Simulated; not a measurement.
How far is this CoNi₃Ge₄ from the hull?

The calculation used DFT PBE, scalar-relativistic, plane waves, PAW. Settings: cutoff 420 eV, Γ-centred meshes spaced at most about 0.3 Å⁻¹, and about 0.25 Å⁻¹ or finer for metals (2π included), Gaussian smearing. No spin polarisation.

Energies over the elements count from the elements' standard structures at the same level, with no fitted energy shifts.

Temperature and zero-point effects are left out.

The competitors are the elements and 18 reference phases of this chemical system (from databases or known types, among them Co2Ge, Co3Ge2, Co4Ge, CoGe, CoGe2, CoGe3, CoNiGe, Ni19Ge12), relaxed at the same level; other known phases may be missing.

The candidate was reached from: Ni/Co ordered on a cell of CoGe.

Space group R3:H (No. 146). a = 6.655 Å, b = 6.655 Å, c = 8.148 Å, α = 90.00°, β = 90.00°, γ = 120.00°
```csv
atom,site,symmetry,x,y,z
Co,3a,3.,0.0000,0.0000,0.8611
Ni,9b,1,0.2575,0.2367,0.3796
Ge,9b,1,0.7270,0.7741,0.6146
Ge,3a,3.,0.0000,0.0000,0.1563
```

The lowest competing mixture at this composition:

```csv
phase,space group,source,share of atoms,ΔE_f (eV/atom)
CoGe,C2/m (No. 12),Materials Project,0.2500,-0.205
NiGe,Pnma (No. 62),Materials Project,0.7500,-0.306
```

Q: What are the hull's energy here, the candidate's formation energy and its margin?

A: The hull lies at -0.281 eV/atom, the weighted sum of the last column. The candidate has -0.166 eV/atom, which is 115 meV/atom above it. The candidate matches no cell in the subsets of the Crystallography Open Database and the Materials Project at hand. It is metastable at best. Whether it is a true minimum wasn't tested by phonons.
